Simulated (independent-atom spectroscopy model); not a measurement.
## Ion backscattering of InNi₂SbO₆

Material: InNi₂SbO₆, density 6.504 g/cm³ (from a DFT-relaxed cell). Simulated ion backscattering from a thin film (Rutherford cross sections with L'Ecuyer screening, mean atomic weights, no energy loss or resonances); ideal resolution, and atoms about as light as the ion give no peak.

Input settings:

```yaml
task: "rbs"
elements: ["In", "Ni", "Sb", "O"]
counts: [1, 2, 1, 6]
density: 6.504   # g/cm^3
ion: "He"
ion_energy: 1.0   # MeV
scattering_angle: 150   # deg
```

Conditions: 1 MeV ⁴He ions, scattering angle 150°.

```tsv
energy (keV)	assignment	relative intensity	kinematic factor	cross section (b/sr)
385	O	13.4	0.3848	0.340
775	Ni	60.5	0.7750	4.59
878	In	92.4	0.8780	14.0
885	Sb	100.0	0.8845	15.2
```
